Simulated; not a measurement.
## Two-dimensional Co2WSe4, first-principles data

Co$_{2}$WSe$_{4}$:
```
Co2WSe4
1.0
    5.49428     0.00000     0.00000
    0.00000     5.49428     0.00000
    0.00000     0.00000    32.00000
W Co Se
1 2 4
Direct
  0.00000   0.00000   0.50000
  0.50000   0.00000   0.50000
  0.00000   0.50000   0.50000
  0.74611   0.74611   0.54222
  0.25389   0.25389   0.54222
  0.74611   0.25389   0.45778
  0.25389   0.74611   0.45778
```
The run is spin-polarised; directions of the spins, atom by atom: 0 ↑ ↓ 0 0 0 0.
The layer is periodic in x and y and isolated along z.

Method: PBE (plane waves, PAW). Lattice and atoms are relaxed at this level; other levels are named.

Structure:

- In-plane lattice: a = 5.494 Å
- Distance between the outermost nuclei: 2.70 Å

Electronic structure:

* **Electronic character**: metallic
* **Work function**: 4.64 eV

Magnetism:

* **Magnetic order**: antiferromagnetic
* **Net moment**: 0.00 μB per atom

Space group P-42m (Cu2WS4-type). The layer was typed in or built on a layer type; whether it exists free-standing was not checked. The cell was relaxed with PBE under the symmetry of its start, as lowered by the spin order; whether a distortion lowers the energy is not shown. The final state is antiferromagnetic, the only order run, not a proven ground state. The program gave a warning on the electronic state, which may not be the lowest. No Hubbard U is applied. The compound may be a true metal, but semilocal functionals without U, or a wrong spin order, can also close a gap. Spin–orbit coupling is left out wherever it is not named.

Potentials: the later of the program's two PAW sets.
